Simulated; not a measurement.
SrVO3:
```cif
data_O3SrV
_chemical_formula_sum 'Sr1 V1 O3'
_space_group_name_H-M_alt 'P 1'
_space_group_IT_number 1
_cell_length_a 3.82537
_cell_length_b 3.82537
_cell_length_c 3.82537
_cell_angle_alpha 90.000
_cell_angle_beta 90.000
_cell_angle_gamma 90.000
loop_
_space_group_symop_operation_xyz
  'x, y, z'
loop_
_atom_site_label
_atom_site_type_symbol
_atom_site_fract_x
_atom_site_fract_y
_atom_site_fract_z
_atom_site_occupancy
Sr1 Sr 0.00000 0.00000 0.00000 1
V1 V 0.50000 0.50000 0.50000 1
O1 O 0.00000 0.50000 0.50000 1
O2 O 0.50000 0.50000 0.00000 1
O3 O 0.50000 0.00000 0.50000 1
```
Starting moments (μB, in the order of the atoms Sr V O O O): 0.0 1.2 -0.1 -0.1 -0.1.

Relaxed with DFT-HSE06 with PAW potentials. Indices refer to the conventional cell of Pm-3m, a = b = c = 3.825 Å, α = β = γ = 90.00°.

Task: Simulate the powder diffraction pattern (Cu Kα, λ = 1.54184 Å; lines above 1 %) up to 2θ = 90°.

Result: Simulated powder pattern, Cu Kα, λ = 1.54184 Å (kinematic, ideal powder, no thermal factors, no anomalous dispersion; the 30 strongest lines at most, above 1 %, up to 2θ = 90°):

```
2θ (°)  d (Å)  I/Imax (%)          hkl
------  -----  ----------  -----------
23.25   3.825         2.8        (100)
33.12   2.705         100        (110)
40.86   2.209          19        (111)
47.54   1.913          40        (200)
53.57   1.711         2.3        (210)
59.16   1.562          37        (211)
69.50   1.352          22        (220)
74.40   1.275         1.5  (221)+(300)
79.18   1.210          16        (310)
83.89   1.153         5.6        (311)
88.55   1.104         7.6        (222)
```

Symmetry was held in the HSE06 relaxation. The final state is ferromagnetic, chosen from 3 collinear starts compared on coarse meshes with r²SCAN (ties went to the first, and starts can fall back to one state), not a proven ground state. Other orbital occupations within this spin state were not tried. The hybrid run found no gap, on a coarse k-mesh.

Potentials: the later of the program's two PAW sets.
